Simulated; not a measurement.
**Which starts lead to the lowest Ge₆Pd cell?**

Method: DFT PBE, scalar-relativistic, plane waves, PAW. Each cell gets a short relaxation within its symmetry: 420 eV, a coarse mesh through Γ, smearing of 0.2 eV, at most 16 steps to 0.08 eV/Å and 0.8 GPa. No spin polarisation. Energies are free energies per atom, good to about 0.1 eV/atom between metallic cells, end volumes are rough, and groups of ends are read at 0.1 Å.

The candidates are structure types from databases with the species swapped, cells proposed by chemical analogy and random cells on Wyckoff sites, with guessed sizes.

```
 #                     made from                 sites  V start (Å³/atom)
 1         random sites (P6/mmm)          Ge 6m; Pd 1a               19.8
 2  proposed by analogy (P4/mmm)      Ge 4i, 2e; Pd 1a               17.9
 3          random sites (Fm-3m)         Ge 24d; Pd 4b               18.1
 4         random sites (P6/mmm)      Ge 4h, 2e; Pd 1a               20.0
 5         random sites (P6/mmm)          Ge 6j; Pd 1b               21.0
 6             RuF6 cell (Im-3m)         Ge 12e; Pd 2a               24.9
 7          random sites (P-62m)  Ge 3f, 2c, 1b; Pd 1a               18.7
 8         random sites (P4/mmm)  Ge 4n, 1b, 1d; Pd 1a               22.1
 9             Ti6O cell (P-31m)          Ge 6k; Pd 1a               21.0
10           random sites (Cmmm)      Ge 4e, 8o; Pd 2b               21.1
11           random sites (Cmmm)  Ge 4l, 4i, 4k; Pd 2a               22.6
12           random sites (P4mm)  Ge 2c, 2c, 2c; Pd 1b               22.0
13         random sites (I4/mmm)      Ge 4e, 8j; Pd 2b               18.6
14         random sites (P6/mmm)          Ge 6k; Pd 1b               22.1
15          random sites (F-43m)         Ge 24f; Pd 4c               19.2
16          random sites (Pm-3m)      Ge 3c, 3d; Pd 1b               18.3
17            SmC6 cell (P6/mmm)          Ge 6k; Pd 1a               15.1
18             DyB6 cell (Pm-3m)          Ge 6f; Pd 1a               17.6
19    proposed by analogy (Cmcm)  Ge 8f, 8g, 8e; Pd 4c               17.8
20           random sites (P4mm)  Ge 4e, 1a, 1b; Pd 1a               22.4
21          random sites (P-3m1)  Ge 2d, 2d, 2c; Pd 1b               19.3
22          random sites (P-4m2)  Ge 4k, 1a, 1d; Pd 1c               18.2
23  proposed by analogy (I4/mmm)      Ge 8g, 4d; Pd 2a               17.9
24          random sites (P-62m)      Ge 3g, 3f; Pd 1a               21.5
25            Zn6Mo cell (Fm-3m)         Ge 24d; Pd 4a               19.5
26          random sites (P-62m)  Ge 3f, 1b, 2d; Pd 1a               21.7
27          random sites (P-6m2)          Ge 6l; Pd 1b               20.9
28           random sites (P4mm)  Ge 4d, 1b, 1b; Pd 1a               21.6
29            ReF6 cell (I4/mmm)      Ge 4e, 8i; Pd 2a               24.9
30         random sites (P6/mmm)  Ge 1b, 2e, 3f; Pd 1a               18.3
31            MoCl6 cell (P-31m)          Ge 6k; Pd 1b               18.3
32            random sites (R3m)         Ge 18c; Pd 3a               18.1
33         random sites (P4/mmm)  Ge 1c, 4m, 1a; Pd 1b               19.1
34   proposed by analogy (P-3m1)  Ge 2d, 2d, 2c; Pd 1a               19.2
```

Task: Rank the ends, and say which starts fall together.

Result: The lowest end has space group P-3m1 (No. 164) and 22.8 Å³/atom; only candidate 34 reaches it. The lowest start before relaxing, candidate 34, is that one. 2 other ends lie within 0.1 eV/atom of it, so the top isn't resolved yet.

```tsv
#	E start (eV/atom)	E end (eV/atom)	end group	V end (Å³/atom)	finished	same end as
34	0.18	0.00	P-3m1	22.8	yes	-
19	0.23	0.08	Cmcm	19.1	stopped early	-
23	0.34	0.10	I4/mmm	19.7	yes	-
2	0.32	0.11	P4/mmm	19.9	yes	-
12	5.11	0.11	P4/mmm	20.0	yes	2
9	0.40	0.11	P-31m	19.4	yes	-
21	1.03	0.15	P-3m1	20.6	yes	-
31	1.98	0.17	P-31m	19.4	yes	-
27	7.95	0.19	P6/mmm	22.5	stopped early	-
15	0.21	0.19	Fm-3m	19.8	yes	-
3	0.23	0.19	Fm-3m	19.8	yes	15
25	0.19	0.19	Fm-3m	19.5	yes	15
5	3.60	0.20	P6/mmm	21.0	stopped early	27
24	0.44	0.21	P6/mmm	19.9	yes	-
10	0.83	0.23	Cmmm	23.1	yes	-
26	0.50	0.24	P-62m	19.6	yes	-
32	1.66	0.24	R-3m	21.0	yes	-
11	3.22	0.27	Cmmm	21.8	yes	-
4	1.61	0.33	P6/mmm	21.7	stopped early	-
1	5.30	0.36	P6/mmm	17.8	stopped early	-
16	0.47	0.39	Pm-3m	20.8	yes	-
22	1.40	0.39	P-4m2	23.1	yes	-
17	13.08	0.39	P6/mmm	22.7	stopped early	-
28	5.56	0.40	P4mm	24.4	stopped early	-
7	3.51	0.45	P-62m	30.1	yes	-
8	1.94	0.54	P4/mmm	24.6	yes	-
20	3.81	0.56	P4mm	32.3	stopped early	-
6	2.17	0.68	Im-3m	27.7	yes	-
29	2.35	0.68	Im-3m	27.8	yes	6
13	3.85	0.69	Im-3m	27.6	yes	6
30	5.64	0.74	P6/mmm	35.8	yes	-
18	3.55	0.92	Pm-3m	37.6	yes	-
14	11.06	1.05	P6/mmm	21.2	stopped early	-
33	8.75	1.13	P4/mmm	34.9	yes	-
```

Energies count from the lowest end; groups are read at 0.1 Å. Cells stopped early, at the step cap or the time limit, are upper bounds. Ends are matched loosely, so a merged end can be a slightly distorted copy, and ends listed apart can be strained forms of one structure.

The runs shown took about 22 CPU minutes on Intel(R) Xeon(R) 6975P-C (Granite Rapids), a shared host. Some structure types and database cells were kept out of the candidates from the start, so a known form may be missing.
